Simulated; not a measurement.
# 209Bi nuclear quadrupole resonance in Bi₂Se₃ under strain

Cell: a structure deposited in the COD, relaxed with PBE at fixed cell and then changed (z stretched by 2 %, ions relaxed).

```
Bi Se
1.0
     1.96496    1.13447    9.32552
    -1.96496    1.13447    9.32552
     0.00000   -2.26894    9.32552
Bi Se
2 3
Direct
  0.59764 0.59764 0.59764
  0.40236 0.40236 0.40236
  0.79454 0.79454 0.79454
  0.20546 0.20546 0.20546
  0.00000 0.00000 0.00000
```

Atom numbers follow the list; atoms alike are taken as one site, whose name carries the number of the first.

Level of theory: DFT, PBE, plane waves and PAW, scalar-relativistic, 420 eV cutoff, Γ-centred 14×14×14 k-points, Fermi–Dirac smearing 0.05 eV.

209Bi: I = 9/2, Q = -516.0 mb (year-2017 value). Static lattice, zero field.

Question: Predict the zero-field 209Bi lines of each site.

Answer: For I = 9/2 and η = 0 the lines are |C_Q|/24 times 1, 2, 3 and 4; η shifts the lowest up most.

```tsv
site	atoms	V_zz (10²¹ V/m²)	C_Q (MHz)	η	line frequencies (MHz)
Bi	1, 2	2.79	-34.8	0.00	1.45, 2.90, 4.35, 5.81
```

An axis of threefold or higher order runs through Bi, so V_zz lies along it and η is zero.

The run finds no gap above 0.1 eV (a metal, or nearly one), so the gradients can move by 10 % or more with the k-mesh. Spin–orbit coupling is left out, which by the program's warning shifts gradients at and beside heavy atoms such as Bi by some per cent, and by up to a factor of two. Newer work puts Q(²⁰⁹Bi) near −420 mb, which would lower these couplings by about a fifth. Semilocal functionals make gaps too small and can close them, so the real compound need not be a metal. At this changed cell the PBE pressure is 10 GPa.

The relaxation (4 steps) took 2.8 min of wall time (2.8 min of CPU time) and 1.6 GiB at its peak, on 1 thread of Intel Xeon 6975P-C (Granite Rapids) (x86_64; 16 cores open to the job, memory cap 3.0 GiB, no GPU), a shared host with a load of 0.4 a core.
